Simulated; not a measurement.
A short materials screen. The energy that a pulse needs to warm a small volume, and the thermal time constant, scale with heat capacity per volume.

The reference row is α-quartz SiO2. A cube of 10 nm edge is warmed by 50 K from 300 K, with the heat capacity held at its 300 K value. All rows have a gap.

Computed with a plane-wave PAW program. C_V, highest phonon, zero-point energy, vibrational entropy: LDA, harmonic phonons over the whole zone; volume per atom: LDA, relaxed cell.

Runs started from generated or typed cells of the structure named: SnO2; Ge3N4; Mg2Ge. Over 15 meV/atom above the lowest phase of their formula at hand: Ge3N4 (50 meV/atom, PBEsol). Spin–orbit coupling is left out unless named.

```tsv
crystal	C_V at 300 K (J/(K·mol of atoms))	V (Å³/atom)	highest phonon (cm⁻¹)	zero-point energy (meV/atom)	vibrational entropy at 300 K (J/(K·mol of atoms))
SnO2 (rutile)	18.6	11.86	759	70	18.3
α-quartz SiO2, reference	14.9	12.23	1233	104	14.3
ZnF2 (rutile)	21.5	11.03	536	48	24.9
MgF2 (rutile)	20.0	10.42	634	61	18.8
Ge3N4 (Fd-3m)	16.7	9.72	849	85	13.6
MgH2 (rutile)	11.9	9.72	1501	137	10.8
Mg2Ge (anti-fluorite)	23.1	20.70	337	36	29.6
```

Definitions used: share of the Dulong–Petit value = C_V/24.94; C per volume = C_V/(0.6022 V); energy = C per volume × edge³ × ΔT, with 1 nm³ = 10⁻²¹ cm³.

Question: Compute share of 3R, heat capacity per volume and energy for Ge3N4, showing the steps.

Answer: 
share of 3R: 100 × 16.7/24.94 = 67 %; heat capacity per volume: 16.7/(0.6022 × 9.72) = 2.853 J/(K·cm³); energy: 2.853 × 10³ × 50 × 10⁻⁶ = 0.14 fJ.

Question: Rank all rows by heat capacity per volume, lowest first.

Answer: The same steps for every row:

```csv
crystal,share of 3R (%),C per volume (J/(K·cm³)),energy (fJ)
SnO2 (rutile),75,2.604,0.13
"α-quartz SiO2, reference",60,2.023,0.10
ZnF2 (rutile),86,3.237,0.16
MgF2 (rutile),80,3.187,0.16
Ge3N4 (Fd-3m),67,2.853,0.14
MgH2 (rutile),48,2.033,0.10
Mg2Ge (anti-fluorite),93,1.853,0.093
```

By heat capacity per volume (lowest first): Mg2Ge (1.853 ± 0.10), α-quartz SiO2 (2.023 ± 0.11) ≈ MgH2 (2.033 ± 0.11), SnO2 (2.604 ± 0.14), Ge3N4 (2.853 ± 0.15), MgF2 (3.187 ± 0.17) ≈ ZnF2 (3.237 ± 0.17). The ± follows from allowances picked for this note (C_V 2 %, volume per atom 4 %, 3 % for the model), carried to first order and added in quadrature; ≈ joins neighbours closer than their two ± added in quadrature. On this figure 1 of 6 candidates do clearly better than the reference.

Question: How does share of 3R go with zero-point energy in this set, and what is the usual reason?

Answer: Share of 3R falls with zero-point energy in these rows (rank correlation −1.00 over 7 rows). The usual reason: stiff, high-frequency modes are frozen out at room temperature.

Constant-volume harmonic values; C_P is higher, by little in stiff crystals and by several percent in soft ones. Where several phases of a formula are at hand, those over 0.1 eV/atom above the lowest were not drawn (by r²SCAN where it compared them, else by the largest value; a layered or molecular lowest phase counts only with a dispersion term); other phases could lie lower still. The rows are a sample and no shortlist: familiar crystals first, some related and some not, whatever their agreement with measurement; tables with many equal figures were not kept. Limits of the draw: crystals with a gap; no unfamiliar magnets, and cubic perovskites only if shown or known to be stable. As a rule kept out of such tables: 4f compounds, open-shell compounds run without a Hubbard term, cells found unstable in the tests at hand, cells close to a higher symmetry, and runs set to a pressure or over 12 % in volume from the crystal's fullest run.
